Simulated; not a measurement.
Molecular dynamics on a 1×1×1 supercell (2 atoms) of CsI (zincblende), relaxed with r2SCAN. Forces come from PBE: Langevin thermostat and barostat (NPT), 100 K, steps of 1 fs. Spin polarisation is off, nuclei are classical, and the run is far too short for thermal averages. The structure comes from a prototype and may be hypothetical.

```yaml
crystal:
  lattice:
    - [0.0, 4.3710249141, 4.3710249141]
    - [4.3710249141, 0.0, 4.3710249141]
    - [4.3710249141, 4.3710249141, 0.0]
  atoms:
    - { symbol: Cs, position: [0.0, 0.0, 0.0] }
    - { symbol: I, position: [0.25, 0.25, 0.25] }
kpoints:
  mp_grid: { grid: [4, 4, 4] }
hamiltonian:
  xc: pbe
scf:
  occupations: { method: fermi_dirac, width: 0.02 }
md:
  ensemble: npt_langevin
  temperature: 100
  timestep: 1.0
  n_steps: 30
  initial_velocities: maxwell_boltzmann
  seed: 9739
```

Command: `dft run input.yaml --threads 4 --pin off --max-ram 3686MiB --backend cpu --events-out ev --progress --plain --runs-dir out`.

Q: What wall time did it need on 4 threads of AMD EPYC (Zen 3), with other jobs on the host, load about 0.8 per core, and what peak of host memory did it reach?

A: About 2.1 min, with a peak of 0.58 GiB.

Q: How do temperature and energy develop?

A: The temperature starts at 50 K, is lowest at step 14 (26 K, 14 fs) and ends at 65 K. The thermostat hasn't had time to restore it. The first value is 1/2 of the setting, since velocities are drawn without the motion of the centre of mass and T is counted over all atoms.
```csv
step,t (fs),T (K),free energy F from step 0 (meV/atom),kinetic energy (meV/atom),pressure (GPa),volume (Å³/atom),largest force (eV/Å)
0,0,50,0.0,6.5,0.01,83.51,0.00
1,1,43,0.0,5.6,0.01,83.51,0.00
2,2,37,0.0,4.7,0.01,83.52,0.00
3,3,48,0.0,6.2,0.01,83.55,0.00
4,4,51,0.0,6.6,0.01,83.61,0.01
5,5,52,0.0,6.7,0.00,83.66,0.01
6,6,52,0.0,6.7,0.00,83.71,0.01
7,7,59,0.0,7.6,0.00,83.76,0.01
8,8,50,0.1,6.4,-0.01,83.81,0.01
9,9,47,0.1,6.1,-0.01,83.89,0.01
10,10,48,0.1,6.2,-0.02,83.98,0.01
11,11,44,0.1,5.7,-0.02,84.07,0.02
12,12,31,0.2,4.0,-0.03,84.16,0.02
13,13,27,0.2,3.4,-0.04,84.26,0.02
14,14,26,0.2,3.3,-0.04,84.35,0.02
15,15,34,0.3,4.5,-0.05,84.44,0.02
16,16,42,0.3,5.4,-0.05,84.54,0.02
17,17,56,0.4,7.2,-0.05,84.61,0.02
18,18,55,0.4,7.1,-0.06,84.67,0.02
19,19,51,0.4,6.6,-0.06,84.70,0.02
20,20,44,0.5,5.7,-0.06,84.74,0.03
21,21,61,0.5,7.8,-0.06,84.80,0.03
22,22,55,0.6,7.1,-0.07,84.87,0.03
23,23,54,0.6,7.0,-0.07,84.92,0.03
24,24,38,0.7,4.9,-0.08,84.94,0.03
25,25,44,0.7,5.6,-0.08,84.95,0.03
26,26,60,0.7,7.8,-0.07,84.98,0.03
27,27,57,0.8,7.4,-0.08,85.00,0.03
28,28,61,0.8,7.9,-0.08,85.01,0.03
29,29,63,0.8,8.2,-0.07,85.00,0.04
30,30,65,0.8,8.4,-0.07,84.96,0.04
```

Positions (Å) and forces (eV/Å) at step 30:
```
cell (Å): 0.000 4.396 4.396; 4.396 0.000 4.396; 4.396 4.396 0.000
Cs   0.008   0.005  -0.011    -0.012  -0.022   0.026
I    2.189   2.174   2.220     0.012   0.022  -0.026
```
